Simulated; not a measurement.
## HgS (zinc blende): frozen-phonon scan

Relaxed HgS (zinc blende):

```yaml
crystal:
  lattice:
    - [0.00000, 2.99589, 2.99589]
    - [2.99589, 0.00000, 2.99589]
    - [2.99589, 2.99589, 0.00000]
  atoms:
    - { symbol: S, position: [0.25000, 0.25000, 0.25000] }
    - { symbol: Hg, position: [0.00000, 0.00000, 0.00000] }
```

The atoms are displaced by Q × the pattern below (from a DFPT mode at Γ, largest move 1; Q in Å), at fixed cell. It is one choice among 3 degenerate patterns.

```
atom      x      y       z
----  -----  -----  ------
S1    0.000  0.000  -1.000
Hg2   0.000  0.000   0.160
```

All values below come from PBE (plane waves to 420 eV, PAW, scalar-relativistic). k mesh 10×10×10 (Γ-centred), Fermi-Dirac smearing 0.05 eV. Energies are smeared free energies. Stress and pressure are positive under compression. With partly filled bands, energies and forces of such displacements shift with the k mesh and the smearing. At this level the bands of HgS touch or barely overlap. HgS was relaxed with its symmetry unable to fall. Spin-orbit coupling is left out, though Hg is heavy. The zero of ΔE is the undisplaced structure.

| Q (Å) | ΔE (meV/cell) | P (GPa) | −dE/dQ from forces (eV/Å) |
|---|---|---|---|
| -0.180 | 48.4 | 0.7 | 0.523 |
| -0.150 | 33.9 | 0.5 | 0.443 |
| -0.120 | 21.9 | 0.3 | 0.359 |
| -0.090 | 12.4 | 0.2 | 0.273 |
| -0.060 | 5.5 | 0.1 | 0.184 |
| -0.030 | 1.4 | 0.0 | 0.092 |
| 0.000 | 0.0 | 0.0 | 0.000 |
| 0.030 | 1.4 | 0.0 | -0.092 |
| 0.060 | 5.5 | 0.1 | -0.184 |
| 0.090 | 12.4 | 0.2 | -0.273 |
| 0.120 | 21.9 | 0.3 | -0.359 |
| 0.150 | 33.9 | 0.5 | -0.443 |
| 0.180 | 48.4 | 0.7 | -0.523 |

Read from the data:

```
Property                                                                                                              Value
-----------------------------------------------------------  --------------------------------------------------------------
Energy at Q = 0.180 Å                                                                                         48.4 meV/cell
Space group of the distorted cell                                                         Imm2 (No. 44), lowered from F-43m
Symmetry of the curve                                                                         even: the same for both signs
Shape of the curve                                           a single well with its minimum at or next to zero displacement
Harmonic wavenumber from the curvature (finite differences)                                                        150 cm⁻¹
```

(For displaced atoms, the force is minus the slope of the energy, and its curvature is a force constant, which sets phonon frequencies.)
